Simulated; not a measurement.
In the unnamed program at the r²SCAN level (PAW), CaTaO3 in the tetragonal phase (P4mm; Ta on 1b, Ca on 1a, O on 2c, O on 1b) relaxes to a = 4.007 Å, c = 3.999 Å. Ta has 6 nearest neighbours from 1.99 Å (octahedral). Against the elements it lies at -2988 meV/atom, with no fitted shifts.

Electronic character: metallic (no gap).

An equation-of-state fit gives a bulk modulus of 168 GPa. Bader charges are Ta +2.63, Ca +1.60, O -1.41 to -1.40 e.

The start of the workflow was typed in or built on a structure type; neither database checked (COD, Materials Project) lists it. Whether it is the stable phase at ambient conditions was not checked. The r²SCAN relaxation kept the symmetry of its start; its stability against distortions is not shown here. The run is not spin-polarised. The volume moved by -22 % from the start of the relaxation. With an odd number of electrons in the cell and no spin polarisation, the count alone makes it a metal. The references are the lowest solids computed at this level, not always the standard phases (solids in place of the gases). Scalar-relativistic: spin–orbit coupling is off unless named, which matters more the heavier the elements.

Potentials: the earlier of the program's two PAW sets. The files were generated under PBE; for other functionals the program regenerates the frozen cores, and for LDA and PBEsol the local potential too.
